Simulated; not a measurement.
Na$_{2}$S (anti-fluorite) was relaxed and computed twice (plane waves, PAW), once with PBE and once with r²SCAN.

```json
[
 {"": "cell", "run 1": "a = b = c = 6.5678 Å, α = β = γ = 90.00°", "run 2": "a = 6.5113 Å, b = 6.5113 Å, c = 6.5113 Å, α = 90.00°, β = 90.00°, γ = 90.00°"},
 {"": "gap (eV)", "run 1": "2.45", "run 2": "3.09"},
 {"": "ΔH_f (eV/atom)", "run 1": "-1.08", "run 2": "-1.27"}
]
```

### Question
Which run used which functional?

### Answer
Run 1 is PBE, run 2 is r²SCAN.

All cells were relaxed under the symmetry of their starts (and spin orders); stability against distortions was not tested throughout.

Potentials: the later of the program's two PAW sets.

The program is a plane-wave DFT code.

Formation energies count from the lowest solids of the elements computed at the same level, not from gases.
